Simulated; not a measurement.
Na (hcp, Mg type)

```yaml
crystal:
  lattice:
    - [3.74140, 0.00000, 0.00000]
    - [-1.87070, 3.24015, 0.00000]
    - [0.00000, 0.00000, 6.11342]
  atoms:
    - { symbol: Na, position: [0.33333, 0.66667, 0.25000] }
    - { symbol: Na, position: [0.66667, 0.33333, 0.75000] }
```

The slice is a (0001) plane (indices of the conventional cell) through the point (0.333, 0.667, 0.250) (fractional), spanned by u = [110] and v = [1 -1 0] in vectors of this cell: u (3.74 Å) and v (6.48 Å, at 90° to u). It covers one period; positions are fractions (u, v).

These are PBE (plane waves to 420 eV, PAW, scalar-relativistic) values and carry that method's errors. k mesh 14×14×8. These are valence fields of a PAW run, semicore shells included where kept as valence: close to a nucleus they are smooth pseudo fields. Na was relaxed with its symmetry unable to fall. This is one of several known forms of Na; the measured ambient cells at hand have space group No. 229.

### Question
What is the valence density on the shortest Na–Na line in this plane (3.74 Å), at its midpoint?

### Answer
0.03 e/Å³.

### Question
What is the ELF at the midpoint of the shortest Na–Na line in this plane (3.74 Å)?

### Answer
0.44.

### Question
Predict the map of the valence electron density on the slice.

### Answer
```
v \ u  0.00  0.12  0.25  0.38  0.50  0.62  0.75  0.88
-----  ----  ----  ----  ----  ----  ----  ----  ----
0.86   -0.8  -1.1  -1.4  -1.5  -1.5  -1.5  -1.4  -1.1
0.71   -1.5  -1.5  -1.5  -1.5  -1.5  -1.5  -1.5  -1.5
0.57   -1.5  -1.5  -1.1   0.1   0.8   0.1  -1.1  -1.5
0.43   -1.5  -1.5  -1.1   0.1   0.8   0.1  -1.1  -1.5
0.29   -1.5  -1.5  -1.5  -1.5  -1.5  -1.5  -1.5  -1.5
0.14   -0.8  -1.1  -1.5  -1.5  -1.5  -1.5  -1.5  -1.1
0.00    1.3   0.8  -0.8  -1.5  -1.5  -1.5  -0.8   0.8
```

Values: log₁₀ of the valence density in e/Å³. The scale is logarithmic, as a density can span decades between atoms and voids.
